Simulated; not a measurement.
**Computed properties of CrN**

CrN:
```xyz
4
Lattice="1.4856 0.8577 4.4253 -1.4856 0.8577 4.4253 0.0000 -1.7154 4.4253" Properties=species:S:1:pos:R:3 pbc="T T T"
Cr     0.0000     0.0000     6.6379
Cr     0.0000     0.0000     0.0000
N      0.0000     0.0000     9.9569
N      0.0000     0.0000     3.3190
```
The run is spin-polarised; directions of the spins, atom by atom: ↓ ↑ 0 0.

Space group R-3m (No. 166); conventional cell a = 2.9712 Å, b = 2.9712 Å, c = 6.6379 Å, α = 90.00°, β = 90.00°, γ = 120.00°.

Method: the unnamed program at the PBEsol level (PAW). Structure relaxed to zero pressure with the same functional. Other levels are named where they apply.

Cell and energy:

| Item | Result |
|---|---|
| Volume per atom | 8.46 Å³ |
| Density | 6.48 g/cm³ |
| Formation energy from the elements (no fitted shifts) | -0.56 eV/atom |

Electronic structure:

| Quantity | Result |
|---|---|
| Electronic character | metallic (no gap) |
| Density of states at the Fermi level | 0.18 states/eV per atom (mean over ±0.08 eV) |

Magnetism:

| Quantity | Result |
|---|---|
| Magnetic order | antiferromagnetic |
| Net moment | 0.00 μB per atom |

Mechanics:

| Quantity | Value |
|---|---|
| Bulk modulus (Birch–Murnaghan fit) | 276 GPa |
| Pressure derivative B′ | 4.1 |

The first step of the workflow began from a Materials Project structure, measured or hypothetical; the Crystallography Open Database copy checked does not list it. COD files the formula under space group No. 225. Its standing as an ambient phase is unchecked. Symmetry was held in the PBEsol relaxation, as lowered by the spin order; whether a distortion lowers the energy is not shown. Spin order of the final state: antiferromagnetic, chosen from 5 collinear starts compared on coarse meshes (ties went to the first, and starts can fall back to one state), not a proven ground state. No Hubbard U is applied. Point labels and valley counts follow the cell and symmetry of the run, lower than the named group. The references are the lowest solids computed at this level, not always the standard phases (solids in place of the gases).

Potentials: the later of the program's two PAW sets.
